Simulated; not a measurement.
**KTaO2 and its competing phases**

Level of theory: DFT PBE, scalar-relativistic, plane waves, PAW. All cells share a 420 eV cutoff and Γ-centred k meshes spaced at most about 0.3 Å⁻¹ (2π included). No spin polarisation.

Formation energies are uncorrected and refer to the elements' standard structures at the same level (O₂ as a molecule).

All energies are static (0 K, no zero-point motion). Spin–orbit coupling, which can matter for Ta, is left out.

The competitors are the elements and 16 reference phases of this chemical system (from databases or known types, among them K2Ta15O32, K2Ta4O11, K3Ta8O21, KTa5O13, KTaO3, Ta2O3, Ta2O5, Ta4O), relaxed at the same level; some compounds that the Crystallography Open Database lists (Ta2O, Ta3O8) aren't among them, so the margin is a lower bound.

The candidate was reached from: CdHgSe2 type (P-4m2).

```xyz
4
Lattice="3.8278 0.0000 0.0000 0.0000 3.8278 0.0000 0.0000 0.0000 5.3948" Properties=species:S:1:pos:R:3 pbc="T T T"
K     1.9139    1.9139    2.6974
Ta    0.0000    0.0000    0.0000
O     0.0000    1.9139    0.3927
O     1.9139    0.0000    5.0020
```

Question: Is it stable, and against what?

Answer: Not stable. Its formation energy is -1.953 eV/atom. The lowest competing mixture at this composition is this:

```csv
phase,space group,source,share of atoms,ΔE_f (eV/atom)
K,-,element,0.0833,-0.0013
Ta,-,element,0.0833,-0.0011
KTaO3,Pm-3m (No. 221),COD,0.8333,-2.658
```

The lowest database cells of K (-0.0013) and Ta (-0.0011) lie slightly below the reference, hence the non-zero entries.

The mixture lies at -2.215 eV/atom, and the candidate lies at least 0.26 eV/atom above it. The candidate matches no cell in the subsets of the Crystallography Open Database and the Materials Project at hand. The margin is far too high for a likely synthesis.
